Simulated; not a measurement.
The cell whose phonons are given is a generated cell of La: the first start was made by placing the elements on the sites of a structure type, and the end was not matched to a known phase here, so it may be hypothetical. Known forms of La include space group No. 194.

Phonons of a relaxed structure of La by density-functional perturbation theory (low response-accuracy setting, no LO–TO term) at the zone centre. These are PBE (plane waves to 420 eV, PAW, scalar-relativistic) values and carry that method's errors. Γ-centred k-mesh 12×12×12, Fermi–Dirac smearing 0.05 eV. The values are rounded to 5 cm⁻¹; in metals and narrow-gap cells they move by 10 % and more with mesh and smearing.

```yaml
crystal:
  lattice:
    - [1.88867, 1.09043, 9.06626]
    - [-1.88867, 1.09043, 9.06626]
    - [0.00000, -2.18085, 9.06626]
  atoms:
    - { symbol: La, position: [0.00000, 0.00000, 0.00000] }
    - { symbol: La, position: [0.22319, 0.22319, 0.22319] }
    - { symbol: La, position: [0.77681, 0.77681, 0.77681] }
```

Space group R-3m (No. 166), AFLOW prototype A_hR3_166_ac (C19, as in Sm).

| q | wavenumbers (cm⁻¹; i marks imaginary) |
|---|---|
| Γ | 0 (×3), 40 (×4), 80, 90 |

**Question.** What do these wavenumbers say about the structure?

**Answer.** No instability shows at these points (nothing beyond 15i cm⁻¹, the threshold used here). Other wavevectors were not sampled, so this does not prove stability.

No spin polarisation in the result.
